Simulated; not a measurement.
NaCl (rock salt), relaxed and computed with several functionals (plane waves, PAW).

| functional | a (Å) | gap (eV) | B₀ by P(V) fit (GPa) |
|---|---|---|---|
| HSE06 | ? | ? | ? |
| PBE | 5.696 | 5.00 | 23.6 |
| PBEsol | 5.602 | 5.01 | 25.9 |
| LDA | 5.464 | 5.08 | 32.1 |
| r²SCAN | 5.607 | 5.97 | 27.5 |

Task: Some entries are withheld; supply them.

Result: 
- HSE06, a (Å): 5.652
- HSE06, gap (eV): 6.45
- HSE06, B₀ by P(V) fit (GPa): 25.0

All cells were relaxed under the symmetry of their starts (and spin orders); stability against distortions was not tested throughout.

Potentials: the earlier of the program's two PAW sets. The files were generated under PBE; for other functionals the program regenerates the frozen cores, and for LDA and PBEsol the local potential too.

The program is a plane-wave DFT code.
